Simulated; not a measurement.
KNbO₃:
```yaml
crystal:
  lattice:
    - [4.02649, 0.00000, 0.00000]
    - [0.00000, 4.02649, 0.00000]
    - [0.00000, 0.00000, 4.02649]
  atoms:
    - { symbol: K, position: [0.00000, 0.00000, 0.00000] }
    - { symbol: Nb, position: [0.50000, 0.50000, 0.50000] }
    - { symbol: O, position: [0.00000, 0.50000, 0.50000] }
    - { symbol: O, position: [0.50000, 0.00000, 0.50000] }
    - { symbol: O, position: [0.50000, 0.50000, 0.00000] }
```

PBE in a plane-wave PAW code gives a gap of 1.53 eV without spin–orbit coupling, maximum at R, minimum at Γ.

Task: What happens when spin–orbit coupling is switched on?

Result: The gap decreases by 0.04 eV, to 1.49 eV; maximum at R, minimum at Γ.

Task: Give the electron effective mass with spin–orbit coupling, band 1 of 2 at the edge.

Result: 0.76 along [100], 0.52 along [110], 0.42 along [111] (mₑ).

Task: Give the electron effective mass with spin–orbit coupling, band 2 of 2 at the edge.

Result: 0.27 along [100], 0.32 along [110], 0.37 along [111] (mₑ).

Space group Pm-3m (cubic perovskite). This is a known high-temperature phase of the composition, computed here at zero pressure and temperature. Symmetry was held in the PBE relaxation. At this level the phase is dynamically unstable (imaginary phonons). No spin polarisation was allowed.

Potentials: the later of the program's two PAW sets.
